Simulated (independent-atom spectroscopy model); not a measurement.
RbCrSe₂: electron backscattering and penetration

Material: RbCrSe₂, density 4.922 g/cm³ (from a DFT-relaxed cell). Monte Carlo simulation with 6000 electron tracks, free-atom Dirac elastic cross sections and the Joy-Luo stopping power; no straggling, secondaries or channelling.

Input settings:

```yaml
task: "sem"
elements: ["Rb", "Cr", "Se"]
counts: [1, 1, 2]
density: 4.922   # g/cm^3
beam_energy: [5, 7, 50]   # keV
tilt: 60   # deg
```

Beam tilt 60° from the normal.

```
beam (keV)  backscatter coefficient  mean exit energy / beam energy  depth holding 99 % of tracks (nm)  median deposition depth (nm)  radius holding 90 % of exits (nm)
         5                     0.50                            0.76                                190                            46                                110
         7                     0.53                            0.78                                310                            81                                190
        50                     0.52                            0.80                               8000                          2200                               4900
```

Run: 1.4 s of CPU time on 1 thread of Intel(R) Xeon(R) Processor @ 2.60GHz (shared host), peak memory 0.87 GiB.
